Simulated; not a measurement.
The relaxed structure here is a generated cell of AlAu: the first start was made by a random draw of sites in a space group, and the end was not matched to a known phase here, so it may be hypothetical.

The end point of a relaxation of AlAu. Space group I4mm (No. 107). The numbers are results of PBEsol (plane waves to 420 eV, PAW, scalar-relativistic), not measurements.

```cif
data_Al6Au6
_chemical_formula_sum 'Al6 Au6'
_space_group_name_H-M_alt 'I4mm'
_space_group_IT_number 107
_space_group_name_Hall 'I 4 -2'
_cell_length_a 4.04745
_cell_length_b 4.04745
_cell_length_c 12.65840
_cell_angle_alpha 90.000
_cell_angle_beta 90.000
_cell_angle_gamma 90.000
loop_
_atom_site_label
_atom_site_type_symbol
_atom_site_symmetry_multiplicity
_atom_site_Wyckoff_symbol
_atom_site_fract_x
_atom_site_fract_y
_atom_site_fract_z
_atom_site_occupancy
Al1 Al 4 b 0.00000 0.50000 0.01781 1
Al2 Al 2 a 0.00000 0.00000 0.18420 1
Au1 Au 2 a 0.00000 0.00000 0.87638 1
Au2 Au 2 a 0.00000 0.00000 0.37995 1
Au3 Au 2 a 0.00000 0.00000 0.65258 1
```
(The calculation used a cell of 6 atoms; values per cell refer to that cell.)

For AlAu, the volume per atom is 17.28 Å³. The band gap is zero (metallic) and the density of states at the Fermi level is about 0.31 states/eV/atom (0.05 eV Fermi–Dirac broadening, 16×16×16 k-mesh). The shortest distances is Al–Au 2.48 Å; Au–Au 2.83 Å; Al–Al 2.86 Å. The k-mesh comes out as 16×16×16.

Band energies at high-symmetry points (eV from the Fermi level; labels of this space group; no spin-orbit coupling), from −5 eV up to 3.1 eV:

```csv
point,energies
Γ,-4.82 -4.18 -4.18 -3.72 -3.31 -2.29 -0.20 -0.20 0.42 1.00 1.00 1.92 2.80
X,-4.76 -4.66 -4.48 -4.42 -4.39 -4.09 -4.04 -3.99 -3.21 -2.45 -2.42 -1.20 -1.08 -0.87 0.27 2.78
P,-4.76 -4.66 -4.62 -4.39 -4.23 -4.12 -4.12 -3.81 -3.81 -2.49 -1.73 -1.73 -0.94 -0.90 1.01 1.81
N,-4.91 -4.69 -4.63 -4.52 -4.27 -4.14 -3.72 -0.52 0.36 1.71 2.03 2.35
M,-4.97 -4.97 -4.48 -4.20 -4.20 -3.31 -2.29 -1.36 -1.36 -1.01 0.65 1.38 1.91 2.81 2.81
S,-4.80 -4.68 -4.58 -4.53 -4.33 -4.20 -2.76 -1.23 1.22 1.55 2.20 2.51 2.56
S0,-4.80 -4.68 -4.58 -4.53 -4.33 -4.20 -2.76 -1.23 1.22 1.55 2.20 2.51 2.56
R,-4.93 -4.71 -4.56 -4.45 -4.28 -4.22 -4.10 -4.00 -3.12 -2.67 -2.18 -1.09 -1.00 -0.48 0.31 2.80 3.01
```

No spin polarisation in the result.

The run could not lose the symmetry of its start: the end is stationary, and may be a saddle point rather than a minimum.
